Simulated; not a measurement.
## Is this HfH3 stable against decomposition?

These are results of an electronic-structure code, DFT PBE, scalar-relativistic, plane waves, PAW, not measurements. Settings: cutoff 420 eV, Γ-centred meshes spaced at most about 0.3 Å⁻¹, and about 0.25 Å⁻¹ or finer for metals (2π included), Gaussian smearing. No spin polarisation.

The zero of energy is the elements' standard structures at the same level (H₂ as a molecule); no fitted shifts are applied.

These are static total energies at zero pressure. These runs have no spin–orbit coupling, which can matter for Hf. With hydrogen, zero-point motion can shift formation energies by some tens of meV/atom.

The competitors are the elements and 2 reference phases of this chemical system (from databases or known types: HfH2, HfH3), relaxed at the same level; other known phases may be missing.

The candidate was reached from: a relaxed cell, shaken at random and relaxed again.

```
Hf H
1.0
     1.69786   -5.72639    0.00000
     1.69786    5.72639    0.00000
     0.00000    0.00000    3.36048
Hf H
2 6
Direct
  0.63993 0.36007 0.25000
  0.36007 0.63993 0.75000
  0.45520 0.54480 0.25000
  0.74470 0.25529 0.75000
  0.54480 0.45520 0.75000
  0.25529 0.74470 0.25000
  0.06722 0.93278 0.25000
  0.93278 0.06722 0.75000
```

Question: Where does it stand against these competitors?

Answer: Not stable. Its formation energy is -0.314 eV/atom. The lowest competing mixture at this composition is this:

| phase | space group | source | share of atoms | ΔE_f (eV/atom) |
| --- | --- | --- | --- | --- |
| H₂ gas | - | element | 0.2500 | 0.000 |
| HfH2 | I4/mmm (No. 139) | COD | 0.7500 | -0.473 |

The mixture lies at -0.355 eV/atom, and the candidate lies 41 meV/atom above it. The candidate matches no cell in the subsets of the Crystallography Open Database and the Materials Project at hand. At finite temperature the entropy of the gas favours decomposition further.
